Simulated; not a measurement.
With LDA (plane waves, PAW), LaAs in the rock salt structure (Fm-3m) relaxes to a = 6.064 Å. La has 6 nearest neighbours from 3.03 Å (octahedral); As has 6 nearest neighbours from 3.03 Å (octahedral). Its formation energy from the elements is -1.54 eV/atom, with no fitted shifts.

Electronic character: metallic (no gap).

An equation-of-state fit gives a bulk modulus of 751 kbar. The relaxed-ion elastic constants in GPa are C11 = 179, C12 = 23.2, C44 = 28.7. The elastic constants imply a Debye temperature near 285 K. The highest mode at Γ lies at 134 cm⁻¹.

The first step of the workflow began from a Materials Project structure, measured or hypothetical; the Crystallography Open Database files this formula in space group No. 225, but the cells were not matched. Its standing as an ambient phase is unchecked. Symmetry was held in the LDA relaxation; of distortions, only those at the zone centre were tested. As this level gives no gap, shear constants depend on the k-mesh and smearing (Fermi–Dirac, 0.1 eV here). As this level gives no gap, phonon frequencies hold no LO–TO term and depend on the k-mesh and smearing (Fermi–Dirac, 0.1 eV here). The references are the lowest solids computed at this level, not always the standard phases. Spin–orbit coupling is left out wherever it is not named.

Potentials: the later of the program's two PAW sets.
